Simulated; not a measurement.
# Th3Pa

Method: LDA, scalar-relativistic; collinear spin; PAW, 420 eV, 6×6×6 k-mesh, Gaussian smearing of 0.05 eV. The datasets are the program's generated set soft_2.

```
Pa Th
1.0
     4.83990    0.00000    0.00000
     0.00000    4.83990    0.00000
     0.00000    0.00000    4.83990
Pa Th
1 3
Direct
  0.00000 0.00000 0.00000
  0.00000 0.50000 0.50000
  0.50000 0.00000 0.50000
  0.50000 0.50000 0.00000
```

The chain of runs began from a structure of the Materials Project database, expanded in volume; all values here are this work's own. Such entries can be computed or ordered models and not known phases.

Magnetic state: non-magnetic, site spin moments none.

At this volume the pressure is -1.5 GPa; it isn't quite the equilibrium of this level of theory.

Path: Γ–X–M–Γ–R–X | R–M, with Γ = (0.000, 0.000, 0.000), X = (0.000, 0.500, 0.000), M = (0.500, 0.500, 0.000), R = (0.500, 0.500, 0.500) in reciprocal vectors of the calculation's cell.

Task: Is it a metal or an insulator, and if it has a gap, where are the band edges on this path?

Result: A metal: bands cross the Fermi level.

Bands as a text map, energy in eV from the Fermi level (dashes), each leg drawn with the same width, + spin up, o spin down, # both:
```
  2.57 |   ############### #   ################# ####
  2.25 |############################  ######    #####
  1.93 |  ############ #####   ####################  
  1.61 |  ##################  ################# #####
  1.29 |###  #    ######   ####  ### #####    #######
  0.96 |#############################################
  0.64 |   ########### #####   ##### ####### ######  
  0.32 |     #####    ## #      ###    # ###       ##
  0.00 |##----#########-##---#-----###---######----##
 -0.32 |  #      ### ### #  # # #  # ######   ##   ##
 -0.64 |   #  #    ### ## ##   # ##   #  #      ###  
 -0.96 |    #      ##   ##      #      #             
 -1.29 |     #    ####### #     #      ###         ##
 -1.61 |    # #########  #               ###      ###
 -1.93 |      #####    ####    #       #   #     #   
 -2.25 |   # ####       #  #     ##     ####    ##   
 -2.57 | #####           #### # # #   ##       ##    
 -2.89 |## ###            #  # # ### ##       ##     
 -3.21 |  ##              ##  ###  ###      ###      
 -3.54 |### #               ###                      
 -3.86 |   #                   #                     
 -4.18 |                   #                         
 -4.50 |  #                 # #                      
 -4.82 |##                   #                       
 -5.14 |                                             
 -5.46 |                                             
 -5.79 |                                             
 -6.11 |                                             
        Γ      X      M      Γ      R      XR       M
```

The calculation's cell holds 49 valence electrons, an odd number. Without magnetic order each band takes two, so one stays part-filled and the crystal must be a metal. (Only strong correlation, outside this picture, could make a Mott insulator of it.)

Spin–orbit coupling, which matters for such heavy elements, is left out. The starting moments died out; a magnetic state reached from other starts isn't excluded.

Timing: the run behind this (4 atoms in its input, 2 SCF iterations) needed 25 s (wall time) on 4 threads (processor not recorded). Launch command: `dft run input.yaml --threads 4 --pin off --max-ram 4096MiB --backend cpu --events-out ev --progress --plain --runs-dir out`. The program was a development build.
